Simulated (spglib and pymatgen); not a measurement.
Rb2TiCl6: one structure

```
Rb2TiCl6
1.0
    0.00000     4.99644     4.99644
    4.99644     0.00000     4.99644
    4.99644     4.99644     0.00000
Rb Ti Cl
2 1 6
Direct
  0.25000   0.25000   0.25000
  0.75000   0.75000   0.75000
  0.00000   0.00000   0.00000
  0.76470   0.76470   0.23530
  0.23530   0.23530   0.76470
  0.23530   0.76470   0.76470
  0.76470   0.23530   0.23530
  0.76470   0.23530   0.76470
  0.23530   0.76470   0.23530
```

Problem. Compute the reciprocal basis b1, b2, b3 (a_i·b_j = 2π δ_ij).

Solution. rows in 1/Å:
```
-0.6288   0.6288   0.6288
 0.6288  -0.6288   0.6288
 0.6288   0.6288  -0.6288
```

Zone volume 0.9943 Å⁻³.

Problem. Reduce the Γ-centred 4×4×4 Monkhorst–Pack mesh by symmetry and time reversal: how many points are left?

Solution. 8 of 64.

Coordinates from mp-27827 of the Materials Project (computed, not measured). Worked out with spglib and pymatgen to 0.01 Å.
